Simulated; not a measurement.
The relaxed structure here is a generated cell of Ge: the first start was made by placing the elements on the sites of a structure type, and the end was not matched to a known phase here, so it may be hypothetical. Known forms of Ge include space group No. 227.

The end point of a relaxation of Ge. Space group P6/mmm (No. 191), AFLOW prototype A_hP1_191_a (A_f, as in Sn). All values below come from PBEsol (plane waves to 420 eV, PAW, scalar-relativistic).

```cif
data_Ge
_chemical_formula_sum 'Ge1'
_space_group_name_H-M_alt 'P 1'
_space_group_IT_number 1
_cell_length_a 2.83889
_cell_length_b 2.83889
_cell_length_c 2.63374
_cell_angle_alpha 90.000
_cell_angle_beta 90.000
_cell_angle_gamma 120.000
loop_
_space_group_symop_operation_xyz
  'x, y, z'
loop_
_atom_site_label
_atom_site_type_symbol
_atom_site_fract_x
_atom_site_fract_y
_atom_site_fract_z
_atom_site_occupancy
Ge1 Ge 0.00000 0.00000 0.50000 1
```

```yaml
volume_per_atom: 18.38 Å³
band_gap: no gap (metallic)
Density of states at the Fermi level: about 0.44 states/eV/atom (0.05 eV Fermi–Dirac broadening, 19×19×18 k-mesh)
shortest_distances: Ge–Ge 2.63 Å
k-mesh: 19×19×18
```

No spin polarisation in the result.

The run could not lose the symmetry of its start, so the end can be a saddle point.

It was reached from a disturbed copy of a P6₃/mmc (No. 194) cell (hcp (Mg type)), against which it lies -0.09 eV/atom.
